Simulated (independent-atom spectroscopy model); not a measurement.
**X-ray reflectivity of CeO₂ / Si**

Simulated: specular X-ray reflectivity by Parratt recursion with Névot-Croce roughness and Henke factors; no beam divergence or background; θ is the grazing angle of incidence, not 2θ. Photon energy 10000 eV; layers from the top.

| layer | density (g/cm³) | thickness (nm) | roughness of its top (nm) |
| --- | --- | --- | --- |
| CeO₂ | 6.69 | 6.99 | 0.62 |
| Si | 2.33 | substrate | 0.28 |

(θ (°), log₁₀ R): (0.100, -0.03), (0.150, -0.06), (0.200, -0.21), (0.250, -0.40), (0.300, -0.62), (0.350, -0.89), (0.400, -1.23), (0.450, -1.64), (0.500, -2.18), (0.550, -2.95), (0.600, -3.43), (0.650, -2.97), (0.700, -2.77), (0.750, -2.73), (0.800, -2.80), (0.850, -2.95), (0.900, -3.20), (0.950, -3.57), (1.000, -4.18), (1.050, -5.92), (1.100, -4.71), (1.150, -4.18), (1.200, -3.99), (1.250, -3.94), (1.300, -4.00), (1.350, -4.14), (1.400, -4.36), (1.450, -4.70), (1.500, -5.18), (1.550, -5.58), (1.600, -5.35), (1.650, -5.08), (1.700, -4.95), (1.750, -4.91), (1.800, -4.96), (1.850, -5.07), (1.900, -5.24), (1.950, -5.46), (2.000, -5.67), (2.050, -5.79), (2.100, -5.79), (2.150, -5.74), (2.200, -5.71), (2.250, -5.72), (2.300, -5.77), (2.350, -5.85), (2.400, -5.96), (2.450, -6.08), (2.500, -6.18), (2.550, -6.26)

The reflectivity stays below one half from 0.25° on. Away from its ends the grid shows 4 minima deeper than 0.02 in log₁₀ R, and log₁₀ R is -6.3 at 2.55°.
